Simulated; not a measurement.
Consider the following.

HgO:
```
HgO
1.0
    3.52143     0.00000     0.00000
   -1.76071     3.04965     0.00000
    0.00000     0.00000     8.61737
Hg O
3 3
Direct
  0.24604   0.24604   0.50000
  0.75396   0.00000   0.83333
  0.00000   0.75396   0.16667
  0.53477   0.53477   0.00000
  0.46523   0.00000   0.33333
  0.00000   0.46523   0.66667
```

This is the LDA-relaxed structure.

Task: All from the unnamed program at the LDA level (PAW), unless another level is named. Estimate the Bader charges.

Result: Hg +0.90, O -0.90 e.

Space group P3_121. The workflow started from a Materials Project entry (that database holds measured and hypothetical structures alike); the Crystallography Open Database copy checked does not list it. COD files the formula under space group No. 44, 62, so this cell is another polymorph or a model. Whether it is the stable phase at ambient conditions was not checked. Symmetry was held in the LDA relaxation; whether a distortion lowers the energy is not shown. A crystal of weakly bound chains computed without a dispersion correction: the cell and the soft elastic constants depend strongly on that. Scalar-relativistic: spin–orbit coupling is off unless named, which matters more the heavier the elements.

Potentials: the later of the program's two PAW sets.
